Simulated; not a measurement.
Relaxed-ion elastic tensor of ScMo3C (anti-perovskite, space group No. 221) in GPa (Voigt order), the unnamed program at the r²SCAN level (PAW); density 7.63 g/cm³, 15.00 Å³ per atom.

|  | 1 | 2 | 3 | 4 | 5 | 6 |
|---|---|---|---|---|---|---|
| 1 | 346 | 158 | 158 | 0.0 | 0.0 | 0.0 |
| 2 | 158 | 346 | 158 | 0.0 | 0.0 | 0.0 |
| 3 | 158 | 158 | 346 | 0.0 | 0.0 | 0.0 |
| 4 | 0.0 | 0.0 | 0.0 | 32.2 | 0.0 | 0.0 |
| 5 | 0.0 | 0.0 | 0.0 | 0.0 | 32.2 | 0.0 |
| 6 | 0.0 | 0.0 | 0.0 | 0.0 | 0.0 | 32.2 |

Task: Is the crystal mechanically stable?

Result: Yes: the smallest eigenvalue of C is 32.2 GPa.

Task: Work out the Voigt, Reuss and Hill averages.

Result: K_V = 221, K_R = 221, K_H = 221; G_V = 56.8, G_R = 43.7, G_H = 50.2 GPa.

Task: Give Young's modulus, Poisson's ratio, Pugh's ratio and the universal anisotropy index.

Result: E = 9KG/(3K + G) = 140 GPa; ν = 0.39; K/G = 4.40 (ductile by the Pugh limit of 1.75); A_U = 5G_V/G_R + K_V/K_R − 6 = 1.51.

Task: Estimate the sound speeds and the Debye temperature.

Result: v_l = √((K + 4G/3)/ρ) = 6140 m/s, v_t = √(G/ρ) = 2570 m/s, mean 2900 m/s; Θ = (h/k)(3n/4πV)^(1/3) v_m = 350 K.

Task: Give the Zener ratio and Young's modulus along [100], [110] and [111].

Result: A = 2C44/(C11 − C12) = 0.34; 1/E = S11 − 2(S11 − S12 − S44/2)Γ with Γ = 0, 1/4, 1/3 gives 247, 109, 92.1 GPa.

Space group Pm-3m (anti-perovskite). The start of the workflow was typed in or built on a structure type; neither database checked (COD, Materials Project) lists it. Its standing as an ambient phase is unchecked. Symmetry was held in the r²SCAN relaxation; whether a distortion lowers the energy is not shown. The run is not spin-polarised. As this level gives no gap, shear constants depend on the k-mesh and smearing (Fermi–Dirac, 0.1 eV here).

Potentials: the earlier of the program's two PAW sets. The files were generated under PBE; for other functionals the program regenerates the frozen cores, and for LDA and PBEsol the local potential too.
